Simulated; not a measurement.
Mo₂N:
Space group I4₁/amd, origin choice 1 (No. 141); a = 4.2138 Å, b = 4.2138 Å, c = 7.9512 Å, α = 90.00°, β = 90.00°, γ = 90.00°

```
atom  site  symmetry       x       y       z
----  ----  --------  ------  ------  ------
Mo      8e      2mm.  0.0000  0.0000  0.2393
N       4b      -4m2  0.0000  0.0000  0.5000
```
(The calculation used a cell of 6 atoms; values per cell refer to that cell.)

Relaxed at zero pressure with DFT-PBEsol with PAW potentials.

Question: The volume is lowered by 9 % and shape and atoms relax at that volume. What pressure results, and how do the axes share the change?

Answer: 37.0 GPa; a -2.6 %, b -2.6 %, c -4.1 %; the energy rises by 112 meV/atom.

Question: Give the new structure.

Answer: 
Space group I4₁/amd, origin choice 1 (No. 141); a = b = 4.1055 Å, c = 7.6224 Å, α = β = γ = 90.00°

```
atom  site  symmetry       x       y       z
----  ----  --------  ------  ------  ------
Mo      8e      2mm.  0.0000  0.0000  0.2348
N       4b      -4m2  0.0000  0.0000  0.5000
```

The phase is kept; no other phase was compared at this pressure.

Space group I4_1/amd (anti-anatase). The workflow started from a Materials Project entry (that database holds measured and hypothetical structures alike); the Crystallography Open Database files this formula in space group No. 141, but the cells were not matched. Whether it is the stable phase at ambient conditions was not checked. The cell was relaxed with PBEsol under the symmetry of its start; of distortions, only those at the zone centre were tested, and some modes there are weakly imaginary. No spin polarisation was allowed.

Potentials: the earlier of the program's two PAW sets. The files were generated under PBE; for other functionals the program regenerates the frozen cores, and for LDA and PBEsol the local potential too.
